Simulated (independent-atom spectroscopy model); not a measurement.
Ion backscattering of TbCoSi₂

Material: TbCoSi₂, density 6.993 g/cm³ (from a cell in the Crystallography Open Database). Calculated for a thin film: kinematic factor at the mean atomic weight, Rutherford cross section in the laboratory frame with L'Ecuyer screening, area = atoms × cross section. Energy loss, isotope splitting and nuclear resonances are left out, resolution is ideal, and atoms about as light as the ion give no peak.

Input settings:

```yaml
task: "rbs"
elements: ["Tb", "Co", "Si"]
counts: [1, 1, 2]
density: 6.993   # g/cm^3
ion: "He"
ion_energy: 2.3   # MeV
scattering_angle: 150   # deg
```

Conditions: 2.3 MeV ⁴He ions, scattering angle 150°.

```
energy (keV)  assignment  relative intensity  kinematic factor  cross section (b/sr)
        1346          Si                 9.1            0.5852                 0.213
        1784          Co                17.3            0.7758                 0.811
        2094          Tb               100.0            0.9103                  4.70
```

**Question.** How do the shares of the listed intensity compare with the atomic fractions?

**Answer.** Tb: 79.2 % of the intensity, 25.0 % of the atoms; Co: 13.7 % of the intensity, 25.0 % of the atoms; Si: 7.2 % of the intensity, 50.0 % of the atoms. The Rutherford cross section grows roughly as Z².
